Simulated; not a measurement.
An input (plane waves, PAW) for PtS-type AcSb that has something wrong with it:

```yaml
crystal:
  lattice:
    - [5.7550197614, 0.0, 0.0]
    - [0.0, 5.7550197614, 0.0]
    - [0.0, 0.0, 6.4537986233]
  atoms:
    - { symbol: Ac, position: [0.0, 0.5, 0.0] }
    - { symbol: Ac, position: [0.5, 0.0, 0.5] }
    - { symbol: Sb, position: [0.0, 0.0, 0.25] }
    - { symbol: Sb, position: [0.0, 0.0, 0.75] }
basis:
  ecutwfc: 600
  ecutrho_ratio: 5
kpoints:
  mp_grid: { grid: [6, 6, 6] }
hamiltonian:
  xc: pbe
  hubbard: { sites: [{ species: Sb, l: g, u_eff: 30.0 }] }
scf:
  occupations: { method: gaussian, width: 0.05 }
  max_iter: 60
output:
  forces: true
  stress: true
```

Launched as:
```sh
dft run input.yaml --threads 2 --pin off --max-ram 3072MiB --backend cpu --events-out ev --progress --plain --runs-dir out
```

What is wrong with it?

A U on a shell that isn't there. Against the sound input: hamiltonian.hubbard: {"sites": [{"species": "Sb", "l": "g", "u_eff": 30.0}]} (the cap on iterations is only a precaution).

What the program printed:

```
Error: YAML parse error: error: line 18 column 12: hamiltonian.hubbard: unknown variant `g`, expected one of `s`, `p`, `d`, `f`
  --> <input>:18:12
   |
```

The input was refused before any iteration. Cost: 0.02 s on 2 threads of Intel(R) Xeon(R) Platinum 8488C (Sapphire Rapids), with other jobs on the host, peak memory 0.03 GiB. The run before the change (PBE, 600 eV, 6×6×6 mesh) gave:

```tsv
run	P (GPa)	gap on the mesh (eV)	cell moment (μB)	largest force component (eV/Å)
sound	0.0	metal	–	0.000
```

The cell came from substitution into a structure type; whether the compound takes it is for experiment to say.
